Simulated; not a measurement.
Clean, relaxed (110) surface of TiAl3, space group I4/mmm (No. 139) (top face towards +c; atoms held fixed, by place in the list: 1, 2, 3, 4, 5, 6):

```
CELL_PARAMETERS angstrom
5.05687 0.00000 0.00000
2.17793 4.56383 0.00000
0.00000 0.00000 25.09400
ATOMIC_POSITIONS crystal
Al 0.50000 0.00000 0.33873
Al 0.00000 0.50000 0.33873
Ti 0.50000 0.50000 0.39248
Al 0.00000 0.00000 0.39248
Al 0.00000 0.50000 0.44624
Al 0.50000 0.00000 0.44624
Ti 0.00000 0.00000 0.50198
Al 0.50000 0.50000 0.50055
Al 0.50000 0.00000 0.55411
Al 0.00000 0.50000 0.55411
Ti 0.50000 0.50000 0.60838
Al 0.00000 0.00000 0.61595
Al 0.00000 0.50000 0.65904
Al 0.50000 0.00000 0.65904
```

The calculation used DFT PBEsol, scalar-relativistic, plane waves, PAW. Cutoff 420 eV; k points 6×6×1 on the computed 14-atom cell (Γ-centred); Gaussian smearing, width 0.10 eV; no spin polarisation. The cell repeats along c with a dipole correction in the vacuum.

E_ads counts from the clean slab and the free adsorbate (spin-polarised where it has unpaired electrons); negative means bound. With the adsorbate the cell is lengthened along c to keep the vacuum.

**Question.** S (atom) is put at the bridge (Al-Al) at (0.25, 0.75) site, one adsorbate per 23.1 Å². What structure does it relax to?

**Answer.** E_ads = -4.70 eV. Contacts: S–Al 2.37 Å, S–Al 2.37 Å, S–Al 2.54 Å, S–Ti 2.58 Å.

```yaml
crystal:
  lattice:
    - [5.05687, 0.00000, 0.00000]
    - [2.17793, 4.56383, 0.00000]
    - [0.00000, 0.00000, 27.09400]
  atoms:
    - { symbol: Al, position: [0.50000, 0.00000, 0.31372] }
    - { symbol: Al, position: [0.00000, 0.50000, 0.31372] }
    - { symbol: Ti, position: [0.50000, 0.50000, 0.36351] }
    - { symbol: Al, position: [0.00000, 0.00000, 0.36351] }
    - { symbol: Al, position: [0.00000, 0.50000, 0.41330] }
    - { symbol: Al, position: [0.50000, 0.00000, 0.41330] }
    - { symbol: Ti, position: [0.99986, 0.00014, 0.46634] }
    - { symbol: Al, position: [0.50131, 0.49869, 0.46325] }
    - { symbol: Al, position: [0.49663, 0.99484, 0.51246] }
    - { symbol: Al, position: [0.00516, 0.50337, 0.51246] }
    - { symbol: Ti, position: [0.51768, 0.48232, 0.56497] }
    - { symbol: Al, position: [0.01188, 0.98812, 0.56825] }
    - { symbol: Al, position: [0.02490, 0.47218, 0.60985] }
    - { symbol: Al, position: [0.52782, 0.97510, 0.60985] }
    - { symbol: S, position: [0.26951, 0.73049, 0.64651] }
```

Each end is the local minimum or symmetric point that its start leads to.

Spin polarisation was left out, and a magnetic state may lie lower.

Cost: 4 runs of about 7.3 core-minutes in all, on Intel Xeon 6975P-C (Granite Rapids) (shared hosts).